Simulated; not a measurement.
A starting guess for AlRh:

```xyz
2
Lattice="2.6567 0.0000 0.0000 0.0000 2.6567 0.0000 0.0000 0.0000 3.4822" Properties=species:S:1:pos:R:3 pbc="T T T"
Al     1.3284     1.3284     1.7411
Rh     0.0000     0.0000     0.0000
```

### Question
What pressure does PBEsol (plane waves, PAW) find here?

### Answer
22.6 GPa.

### Question
Cell and atoms are relaxed under the start's symmetry. What changes?

### Answer
The volume grows by 6.8 % and the energy changes by -272 meV/atom; the space group stays P4/mmm, but the cell ends almost cubic, close to the CsCl type (Pm-3m). Structure at the end of this relaxation, on a 12 × 12 × 10 k-mesh:
```xyz
2
Lattice="2.9712 0.0000 0.0000 0.0000 2.9712 0.0000 0.0000 0.0000 2.9739" Properties=species:S:1:pos:R:3 pbc="T T T"
Al     1.4856     1.4856     1.4869
Rh     0.0000     0.0000     0.0000
```

The cell is a constructed one: a structure type filled with these elements; the Crystallography Open Database copy checked does not list it. Its standing as an ambient phase is unchecked. The PBEsol relaxation kept the symmetry of its start; whether a distortion lowers the energy is not shown. No spin polarisation was allowed.

Potentials: the later of the program's two PAW sets.
